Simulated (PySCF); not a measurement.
What different calculations give for C2H6In (SMILES [CH3][In][CH3], multiplicity 2)

**Molecular properties.** Dipole moment: 0.25 D (PBE/def2-TZVPD, PySCF) [1]. Dipole moment: 0.20 D (r2SCAN/def2-TZVPD, PySCF) [1]. Dipole moment: 0.18 D (ωB97X/def2-TZVPD, PySCF) [1]. Mean static polarisability: 84.9 bohr³ (PBE/def2-TZVPD, PySCF) [1]. Mean static polarisability: 81.0 bohr³ (r2SCAN/def2-TZVPD, PySCF) [1]. Mean static polarisability: 79.2 bohr³ (ωB97X/def2-TZVPD, PySCF) [1].

[1] gas phase, geometry PBE0-D3(BJ)/def2-SVP.

Each value carries the errors of the level beside it; levels differ from row to row.
